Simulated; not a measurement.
An input:

Input:
```yaml
crystal:
  lattice:
    - [2.4204459597, 1.3974451264, 4.1313747518]
    - [-2.4204459597, 1.3974451264, 4.1313747518]
    - [0.0, -2.7948902527, 4.1313747518]
  atoms:
    - { symbol: B, position: [0.01047208, 0.654301725, 0.01047208] }
    - { symbol: B, position: [0.98952792, 0.345698275, 0.98952792] }
    - { symbol: B, position: [0.01047208, 0.01047208, 0.654301725] }
    - { symbol: B, position: [0.98952792, 0.98952792, 0.345698275] }
    - { symbol: B, position: [0.654301725, 0.01047208, 0.01047208] }
    - { symbol: B, position: [0.345698275, 0.98952792, 0.98952792] }
    - { symbol: B, position: [0.2214791762, 0.6299824807, 0.2214791762] }
    - { symbol: B, position: [0.7785208238, 0.3700175193, 0.7785208238] }
    - { symbol: B, position: [0.2214791762, 0.2214791762, 0.6299824807] }
    - { symbol: B, position: [0.7785208238, 0.7785208238, 0.3700175193] }
    - { symbol: B, position: [0.6299824807, 0.2214791762, 0.2214791762] }
    - { symbol: B, position: [0.3700175193, 0.7785208238, 0.7785208238] }
kpoints:
  mp_grid: { grid: [7, 7, 7] }
basis: { xc_grid: 2 }
hamiltonian:
  xc: lda
  pseudopotentials: { kind: paw }
scf:
  occupations: { method: gaussian, width: 0.01 }
relax:
  f_tol: 0.01
  max_steps: 60
  cell: { stress_tol: 0.03 }
output: { eigenvalues: true }
```

How many symmetry operations and irreducible k-points will the run report?

12 operations, 44 of 343 k-points.

With a cutoff of 420 eV, how many plane waves at Γ?

1651.

It took about 12 core-seconds (a rough figure) on shared server cores.

Space group R-3m (α-B12). Symmetry was held in the LDA relaxation.

Potentials: the later of the program's two PAW sets.

The program is a plane-wave DFT code.
